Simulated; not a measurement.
HfTe$_{2}$ (R-3m), relaxed with PBE+D3(BJ) (plane waves, PAW): a = b = 3.8856 Å, c = 20.5391 Å, α = β = 90.00°, γ = 120.00°.

| Property | Value |
|---|---|
| ΔH_f (eV/atom) | -0.79 |

Question: The same phase is relaxed and computed with LDA in the same code. What are the cell and these values now?

Answer: a = b = 3.8326 Å, c = 20.4852 Å, α = β = 90.00°, γ = 120.00°.

ΔH_f (eV/atom): -0.79

Constructed cells (a structure type filled with these elements, in neither database checked): HfTe2, R-3m (Hf on 3a, Te on 6c). Weakly bound layers, chains or molecules computed without a dispersion correction, so cells and soft constants are ill determined: HfTe2, R-3m (Hf on 3a, Te on 6c) with LDA. All cells were relaxed under the symmetry of their starts (and spin orders); stability against distortions was not tested throughout. Rows with no word on spin ran without spin polarisation. Scalar-relativistic: spin–orbit coupling is off unless named, which matters more the heavier the elements.

Potentials: the earlier of the program's two PAW sets. The files were generated under PBE; for other functionals the program regenerates the frozen cores, and for LDA and PBEsol the local potential too.

The program is a plane-wave DFT code.

Formation energies count from the lowest solids of the elements computed at the same level, not from gases.
